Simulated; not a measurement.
A starting guess for Gd:

```yaml
crystal:
  lattice:
    - [3.64000, 0.00000, 0.00000]
    - [-1.82000, 3.15233, 0.00000]
    - [0.00000, 0.00000, 5.78032]
  atoms:
    - { symbol: Gd, position: [0.33333, 0.66667, 0.75000], spin: 7.0 }
    - { symbol: Gd, position: [0.66667, 0.33333, 0.25000], spin: 7.0 }
```

Q: What pressure does plane-wave PAW PBE find here?

A: 0.4 GPa.

Q: Cell and atoms are relaxed under the start's symmetry. What changes?

A: The volume grows by 1.3 % and the energy changes by -1 meV/atom; space group P6_3/mmc. Structure at the end of this first relaxation, on a coarse k-mesh:
```yaml
crystal:
  lattice:
    - [3.64764, 0.00000, 0.00000]
    - [-1.82382, 3.15895, 0.00000]
    - [0.00000, 0.00000, 5.83027]
  atoms:
    - { symbol: Gd, position: [0.33333, 0.66667, 0.75000] }
    - { symbol: Gd, position: [0.66667, 0.33333, 0.25000] }
```

The PBE relaxation kept the symmetry of its start, as lowered by the spin order. The runs shown start from the moments given; the last run of the workflow is antiferromagnetic, chosen from 5 collinear starts compared on coarse meshes (ties went to the first, and starts can fall back to one state), not a proven ground state. Textbook magnetic order: ferromagnetic. The 4f shell is in the valence, and the state reached may lie above the lowest one. No Hubbard U is applied. Spin–orbit coupling is left out wherever it is not named.

Potentials: the earlier of the program's two PAW sets.
